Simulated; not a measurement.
The relaxed structure here is a generated cell of TiAl: the first start was made by placing the elements on the sites of a structure type, and the end was not matched to a known phase here, so it may be hypothetical. Known forms of TiAl include space group No. 123.

The end point of a relaxation of TiAl. Computed with r2SCAN (plane waves to 500 eV, PAW, scalar-relativistic).

```xyz
4
Lattice="-1.9213 1.9213 4.3948 1.9213 -1.9213 4.3948 1.9213 1.9213 -4.3948" Properties=species:S:1:pos:R:3 pbc="T T T"
Ti     0.0000     1.9213     2.1974
Ti     0.0000     0.0000     0.0000
Al     0.0000     0.0000     4.3948
Al     1.9213     0.0000     2.1974
```

Task: Determine the symmetry and give the standard cell with its independent sites.

Result: Space group I4₁/amd, origin choice 1 (No. 141); a = b = 3.843 Å, c = 8.790 Å, α = β = γ = 90.00°

```
atom  site  symmetry       x       y       z
----  ----  --------  ------  ------  ------
Ti      4a      -4m2  0.0000  0.0000  0.0000
Al      4b      -4m2  0.0000  0.0000  0.5000
```

Task: Give the shortest distances between elements (the closest pairs, up to four, under 3.6 Å).

Result: Al–Ti 2.72 Å; Al–Al 2.92 Å; Ti–Ti 2.92 Å.

Volume per atom: 16.22 Å³
Band gap: no gap (metallic)
Density of states at the Fermi level: about 0.44 states/eV/atom (0.05 eV Fermi–Dirac broadening, 17×17×17 k-mesh)

No spin polarisation in the result.

The run could not lose the symmetry of its start; a randomly shaken copy of 8 atoms returns to this structure.

All atoms sit on sites fixed by symmetry, so only the cell could relax.
